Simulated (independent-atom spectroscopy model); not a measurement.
Simulated for a thin foil from relativistic binary-encounter-Bethe cross sections with tabulated yields, Coster-Kronig feeding and branching; no absorption or detector response. Only a fixed set of main lines is modelled (Kα, Kβ; from Sc Lℓ, Lη, Lα, Lβ1-4,6,15, Lγ1-3; from Gd Mα and Mβ, which are rough), and Siegbahn partners within 80 eV are merged at their weighted mean. Lines under 0.5 % are left out. Conditions: 200 keV beam, spectrum up to 20 keV.

Q: Which composition gives this spectrum?

| energy (keV) | relative intensity |
| --- | --- |
| 0.395 | 4.5 |
| 0.401 | 1.6 |
| 0.452 | 11.1 |
| 0.458 | 4.1 |
| 0.525 | 99.8 |
| 0.529 | 1.5 |
| 0.556 | 8.4 |
| 0.568 | 2.5 |
| 0.637 | 63.2 |
| 0.648 | 19.5 |
| 0.720 | 3.8 |
| 4.509 | 50.3 |
| 4.932 | 6.5 |
| 5.895 | 100.0 |
| 6.490 | 13.4 |

In this model the signal per atom, relative to the largest, is 1.00 for the peak at 4.509, 0.497 for the peak at 0.525, 0.995 for the peak at 5.895.

A. TiMnO₃
B. TiMn₃O₈
C. TiMn₂O₄
D. TiMnO₄

A: C. Assignments: 0.395 Ti Lℓ, 0.401 Ti Lη, 0.452 Ti Lα1,2, 0.458 Ti Lβ1, 0.525 O Kα1,2, 0.529 Ti Lβ3,4, 0.556 Mn Lℓ, 0.568 Mn Lη, 0.637 Mn Lα1,2, 0.648 Mn Lβ1, 0.720 Mn Lβ3,4, 4.509 Ti Kα1,2, 4.932 Ti Kβ1,3, 5.895 Mn Kα1,2, 6.490 Mn Kβ1,3. Intensity over signal per atom gives Ti 50.3/1.00 ≈ 50, O 99.8/0.497 ≈ 200, Mn 100.0/0.995 ≈ 100, in the ratio 1 : 4 : 2.
